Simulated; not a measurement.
A relaxation computed with an electronic-structure code, from input to last step.

```yaml
crystal:
  lattice:
    - [3.5149113506, 0.0, 0.0]
    - [-1.7574556753, 3.0440025217, 0.0]
    - [0.0, 0.0, 3.795170063]
  atoms:
    - { symbol: B, position: [0.0, 0.0, 0.0] }
    - { symbol: Au, position: [0.3333333333, 0.6666666667, 0.5] }
    - { symbol: Au, position: [0.6666666667, 0.3333333333, 0.5] }
basis:
  ecutwfc: 420
kpoints:
  mp_grid: { grid: [6, 6, 4] }
hamiltonian:
  xc: pbe
scf:
  occupations: { method: gaussian, width: 0.1 }
  lower_state_search: "off"
output:
  forces: true
  stress: true
  eigenvalues: true
relax:
  adjacent_minimum: "off"
  f_tol: 0.04
  max_steps: 70
  cell: { stress_tol: 0.4 }
```

```bash
dft run input.yaml --threads 1 --pin off --max-ram 2560MiB --backend cpu --events-out ev --progress --plain --runs-dir out
```

The calculation used DFT PBE, scalar-relativistic, plane waves, PAW.

Of 18 frames 10 are shown, positions in Å and forces in eV/Å; the SCF threshold varies from step to step. Steps run on the plane waves of an earlier cell, with a Pulay correction in the pressure. The basis is chosen afresh for the last frame, the zero of the energies, and at times for earlier ones too; energy and pressure step there, also at an unchanged geometry. The mark taken_back stands on steps that the optimiser undid.

```xyz
3
Lattice="3.5149 0.0000 0.0000 -1.7575 3.0440 0.0000 0.0000 0.0000 3.7952" Properties=species:S:1:pos:R:3:forces:R:3 pbc="T T T" step=1 free_energy_over_end_meV_per_atom=4381.84 pressure_GPa=173.34
B     0.0000    0.0000    0.0000    0.0000    0.0000    0.0000
Au    0.0000    2.0293    1.8976    0.0000    0.0000    0.0000
Au    1.7575    1.0147    1.8976    0.0000    0.0000    0.0000
3
Lattice="3.8599 0.0000 0.0000 -1.9300 3.3428 0.0000 0.0000 0.0000 3.7735" Properties=species:S:1:pos:R:3:forces:R:3 pbc="T T T" step=3 free_energy_over_end_meV_per_atom=1600.34 pressure_GPa=58.71
B     0.0000    0.0000    0.0000    0.0000    0.0000    0.0000
Au    0.0000    2.2285    1.8868    0.0000    0.0000    0.0000
Au    1.9300    1.1143    1.8868    0.0000    0.0000    0.0000
3
Lattice="4.2020 0.0000 0.0000 -2.1010 3.6391 0.0000 0.0000 0.0000 3.5083" Properties=species:S:1:pos:R:3:forces:R:3 pbc="T T T" step=5 free_energy_over_end_meV_per_atom=577.13 pressure_GPa=11.08
B     0.0000    0.0000    0.0000    0.0000    0.0000    0.0000
Au    0.0000    2.4260    1.7542    0.0000    0.0000    0.0000
Au    2.1010    1.2130    1.7542    0.0000    0.0000    0.0000
3
Lattice="4.3497 0.0000 0.0000 -2.1748 3.7669 0.0000 0.0000 0.0000 3.1420" Properties=species:S:1:pos:R:3:forces:R:3 pbc="T T T" step=7 free_energy_over_end_meV_per_atom=362.65 pressure_GPa=-0.93
B     0.0000    0.0000    0.0000    0.0000    0.0000    0.0000
Au    0.0000    2.5113    1.5710    0.0000    0.0000    0.0000
Au    2.1748    1.2556    1.5710    0.0000    0.0000    0.0000
3
Lattice="4.4164 0.0000 0.0000 -2.2082 3.8247 0.0000 0.0000 0.0000 2.7754" Properties=species:S:1:pos:R:3:forces:R:3 pbc="T T T" step=9 free_energy_over_end_meV_per_atom=237.52 pressure_GPa=0.15
B     0.0000    0.0000    0.0000    0.0000    0.0000    0.0000
Au    0.0000    2.5498    1.3877    0.0000    0.0000    0.0000
Au    2.2082    1.2749    1.3877    0.0000    0.0000    0.0000
3
Lattice="4.5845 0.0000 0.0000 -2.2923 3.9703 0.0000 0.0000 0.0000 2.6560" Properties=species:S:1:pos:R:3:forces:R:3 pbc="T T T" step=10 free_energy_over_end_meV_per_atom=311.50 pressure_GPa=-16.08 taken_back
B     0.0000    0.0000    0.0000    0.0000    0.0000    0.0000
Au    0.0000    2.6469    1.3280    0.0000    0.0000    0.0000
Au    2.2923    1.3234    1.3280    0.0000    0.0000    0.0000
3
Lattice="4.4370 0.0000 0.0000 -2.2185 3.8426 0.0000 0.0000 0.0000 2.7114" Properties=species:S:1:pos:R:3:forces:R:3 pbc="T T T" step=12 free_energy_over_end_meV_per_atom=231.77 pressure_GPa=0.28
B     0.0000    0.0000    0.0000    0.0000    0.0000    0.0000
Au    0.0000    2.5617    1.3557    0.0000    0.0000    0.0000
Au    2.2185    1.2809    1.3557    0.0000    0.0000    0.0000
3
Lattice="4.5424 0.0000 0.0000 -2.2712 3.9339 0.0000 0.0000 0.0000 2.6804" Properties=species:S:1:pos:R:3:forces:R:3 pbc="T T T" step=14 free_energy_over_end_meV_per_atom=31.58 pressure_GPa=5.67
B     0.0000    0.0000    0.0000    0.0000    0.0000    0.0000
Au    0.0000    2.6226    1.3402    0.0000    0.0000    0.0000
Au    2.2712    1.3113    1.3402    0.0000    0.0000    0.0000
3
Lattice="4.7037 0.0000 0.0000 -2.3519 4.0735 0.0000 0.0000 0.0000 2.6292" Properties=species:S:1:pos:R:3:forces:R:3 pbc="T T T" step=16 free_energy_over_end_meV_per_atom=1.33 pressure_GPa=0.67
B     0.0000    0.0000    0.0000    0.0000    0.0000    0.0000
Au    0.0000    2.7157    1.3146    0.0000    0.0000    0.0000
Au    2.3519    1.3578    1.3146    0.0000    0.0000    0.0000
3
Lattice="4.7396 0.0000 0.0000 -2.3698 4.1046 0.0000 0.0000 0.0000 2.6190" Properties=species:S:1:pos:R:3:forces:R:3 pbc="T T T" step=18 free_energy_over_end_meV_per_atom=0.00 pressure_GPa=-0.07
B     0.0000    0.0000    0.0000    0.0000    0.0000    0.0000
Au    0.0000    2.7364    1.3095    0.0000    0.0000    0.0000
Au    2.3698    1.3682    1.3095    0.0000    0.0000    0.0000
```

The start puts this composition into another compound's structure type, which needn't suit it. At the end the space group is P6/mmm (tolerance 0.05 Å).

The run took 25 s on 1 thread of Arm Neoverse V2, with other jobs on the host, peak memory 0.31 GiB.

The k mesh is coarse. Spin–orbit coupling is left out, which can shift energies with elements as heavy as these.